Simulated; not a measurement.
Li₂S:
```xyz
3
Lattice="0.0000 2.7836 2.7836 2.7836 0.0000 2.7836 2.7836 2.7836 0.0000" Properties=species:S:1:pos:R:3 pbc="T T T"
Li     1.3918     1.3918     1.3918
Li     4.1755     4.1755     4.1755
S      0.0000     0.0000     0.0000
```

Relaxed with LDA.

**Question.** Decompose the optical modes at the zone centre into irreducible representations, and say which are infrared and Raman allowed.

**Answer.** Point group m-3m: Γ_opt = T1u + T2g. Infrared: T1u. Raman: T2g.

**Question.** Assign frequencies (DFPT, the unnamed program at the LDA level (PAW); without the LO–TO term).

**Answer.** T1u 354, T2g 400 cm⁻¹.

Space group Fm-3m (anti-fluorite). The LDA relaxation kept the symmetry of its start; phonons on a q-mesh show no instability.

Potentials: the later of the program's two PAW sets.
